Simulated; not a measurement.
BaHfO3 (cubic perovskite, space group No. 221) at seven volumes, PBEsol (plane waves, PAW), scaled uniformly. One row is withheld.

```
V (Å³/atom)  P (GPa)
-----------  -------
13.084             ?
13.516         12.00
13.947          5.51
14.378          0.00
14.810         -4.68
15.241         -8.66
15.673        -12.05
```

**Question.** Fit the shown pressures and predict the withheld one.

**Answer.** P = (3/2)B₀(x^(7/2) − x^(5/2))[1 + (3/4)(B′ − 4)(x − 1)] with x = (V₀/V)^(2/3). Least squares on the six rows gives V₀ = 14.378 Å³/atom, B₀ = 169 GPa, B′ = 4.43. At V = 13.084, x = 1.0649 and P = 19.65 GPa. The run itself gave 19.64 GPa.

Space group Pm-3m (cubic perovskite). The cell was relaxed with PBEsol under the symmetry of its start. The run is not spin-polarised. Scalar-relativistic: spin–orbit coupling is off unless named, which matters more the heavier the elements.

Potentials: the earlier of the program's two PAW sets. The files were generated under PBE; for other functionals the program regenerates the frozen cores, and for LDA and PBEsol the local potential too.
